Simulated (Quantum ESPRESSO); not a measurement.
**Electric field gradients in N₂ (changed cell)**

```
CELL_PARAMETERS angstrom
      5.81510     0.00000     0.00000
      0.00000     5.81510     0.00000
      0.00000     0.00000     5.81510
ATOMIC_POSITIONS crystal
  N  0.05993 0.05993 0.05993
  N  0.44007 0.94007 0.55993
  N  0.55993 0.44007 0.94007
  N  0.94007 0.55993 0.44007
  N  0.95414 0.95414 0.95414
  N  0.54586 0.04586 0.45414
  N  0.45414 0.54586 0.04586
  N  0.04586 0.45414 0.54586
```
The cell was made here from a computed Materials Project entry: N1 and its equivalents moved by 0.04 Å along (-0.58, -0.58, -0.58), space group kept. The parent is N2 in P2₁3; whether this form has been observed was not checked. Stability against distortions was not tested.

Computed: field gradients by PBE PAW (JTH datasets; density from pw.x of a modified build of Quantum ESPRESSO, gradients reconstructed from it by a script), 25 Ha, k-mesh 4×4×4 through Γ.

| site | site symmetry | Vzz (10²¹ V/m²) | η_Q | ∣C_Q∣ (MHz) |
|---|---|---|---|---|
| N1 (atoms 1, 2, 3, 4) | 3 | -12.30 | 0.00 | 6.07 (¹⁴N) |
| N2 (atoms 5, 6, 7, 8) | 3 | -12.32 | 0.00 | 6.08 (¹⁴N) |

Quadrupole moments taken as inputs (sizes, barn, from the tables of PySCF and pymatgen): ¹⁴N 0.0204.

Principal values are ordered |Vxx| ≤ |Vyy| ≤ |Vzz|, η = (Vxx − Vyy)/Vzz, and C_Q = eQVzz/h is given by its size. Cores are frozen. Against all-electron runs on small test molecules, this scheme's |Vzz| missed by under 1 % on N.
